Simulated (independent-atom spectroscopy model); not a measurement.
X-ray reflectivity of Cr / Ti / VO₂ / SiO₂

Model calculation of the specular X-ray reflectivity by Parratt recursion with Névot-Croce roughness and Henke factors; no beam divergence or background; θ is the grazing angle of incidence, not 2θ. Photon energy 17479.3 eV; layers from the top.

| layer | density (g/cm³) | thickness (nm) | roughness of its top (nm) |
| --- | --- | --- | --- |
| Cr | 6.11 | 11.1 | 0.28 |
| Ti | 4.51 | 3.38 | 0.89 |
| VO₂ | 4 | 2.83 | 0.86 |
| SiO₂ | 2.2 | substrate | 0.33 |

(θ (°), log₁₀ R): (0.080, -0.01), (0.110, -0.03), (0.140, -0.09), (0.170, -0.42), (0.200, -1.25), (0.230, -1.59), (0.260, -2.08), (0.290, -2.15), (0.320, -2.04), (0.350, -2.34), (0.380, -3.01), (0.410, -2.91), (0.440, -2.79), (0.470, -3.06), (0.500, -3.32), (0.530, -3.22), (0.560, -3.34), (0.590, -3.79), (0.620, -3.77), (0.650, -3.53), (0.680, -3.66), (0.710, -4.14), (0.740, -4.16), (0.770, -3.94), (0.800, -4.09), (0.830, -4.48), (0.860, -4.37), (0.890, -4.24), (0.920, -4.46), (0.950, -4.83), (0.980, -4.63), (1.010, -4.54), (1.040, -4.78), (1.070, -5.09), (1.100, -4.88), (1.130, -4.83), (1.160, -5.11), (1.190, -5.34), (1.220, -5.12), (1.250, -5.12), (1.280, -5.42), (1.310, -5.58), (1.340, -5.37), (1.370, -5.40), (1.400, -5.71), (1.430, -5.81), (1.460, -5.61), (1.490, -5.68), (1.520, -5.99), (1.550, -6.03)

The reflectivity stays below one half from 0.17° on. Away from its ends the grid shows 11 minima deeper than 0.02 in log₁₀ R, and log₁₀ R is -6.0 at 1.55°. Above the critical angle this step would barely resolve the fastest fringes.
